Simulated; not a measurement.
YN:
```yaml
crystal:
  lattice:
    - [0.00000, 2.44791, 2.44791]
    - [2.44791, 0.00000, 2.44791]
    - [2.44791, 2.44791, 0.00000]
  atoms:
    - { symbol: N, position: [0.00000, 0.00000, 0.00000] }
    - { symbol: Y, position: [0.50000, 0.50000, 0.50000] }
```

Relaxed with r²SCAN. Special points in fractions of this cell's reciprocal vectors: Γ (0.000, 0.000, 0.000); X (0.500, 0.000, 0.500); U (0.625, 0.250, 0.625); K (0.375, 0.375, 0.750); L (0.500, 0.500, 0.500); W (0.500, 0.250, 0.750).

**Question.** List the band energies nearest the valence-band maximum at these points for plane-wave PAW r²SCAN.

**Answer.** In eV from the valence-band maximum; about four levels below and three above (degenerate sets whole), none deeper than 8.9 eV; points with the same levels are listed once.

```
k              below           above
-  -----------------  --------------
Γ     0.00 0.00 0.00  3.55 3.55 3.55
X  -1.53 -0.40 -0.40  0.58 7.31 7.73
U  -2.17 -1.60 -1.34  2.86 6.77 7.50
L  -4.05 -2.28 -2.28  6.21 6.85 6.85
W  -2.18 -1.53 -1.53  4.44 4.44 7.78
```

Space group Fm-3m (rock salt). The cell was relaxed with r²SCAN under the symmetry of its start. The run is not spin-polarised. Spin–orbit coupling is left out wherever it is not named.

Potentials: the later of the program's two PAW sets.
